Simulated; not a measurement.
Convex hull of Sr–B

Theory: DFT PBE, scalar-relativistic, plane waves, PAW. All cells share a 420 eV cutoff and Γ-centred k meshes spaced at most about 0.3 Å⁻¹ (about 0.25 or finer for metals, 2π included). No spin polarisation.

The zero of energy is the elements' standard structures at the same level; no fitted shifts are applied.

Temperature and zero-point effects are left out.

Database cells and invented structures were relaxed alike (other known phases may be missing); the table has the lowest at each composition.

```
phase  lowest structure                                        reached from  V (Å³/atom)  ΔE_f (eV/atom)  above hull (eV/atom)  gap on mesh (eV)
 Sr3B   Fm-3m (No. 225)                                         random cell         33.1           0.926                 1.058              0.00
Sr3B2  P6/mmm (No. 191)                                         random cell         28.4           1.215                 1.427              0.00
  SrB     Cmcm (No. 63)                                    BaSi type (Cmcm)         23.9          -0.023                 0.241              0.00
 SrB2  P6/mmm (No. 191)  ordered superstructure of bcc, changed on relaxing         13.9           0.176                 0.528              0.00
 SrB3   Fm-3m (No. 225)                                         random cell         13.2           1.812                 2.208              0.00
 SrB6   Pm-3m (No. 221)                            a Materials Project cell         10.6          -0.453                 0.000              0.06
```

On the hull of the phases computed: SrB6.

SrB in this cell would release 241 meV/atom by parting into 41.7 % Sr + 58.3 % SrB6 (shares of atoms). SrB2 in this cell would release 0.53 eV/atom by parting into 22.2 % Sr + 77.8 % SrB6 (shares of atoms). Sr3B in this cell would release 1.06 eV/atom by parting into 70.8 % Sr + 29.2 % SrB6 (shares of atoms). Some candidate types were left out of the draw beforehand, so a known form may be missing.
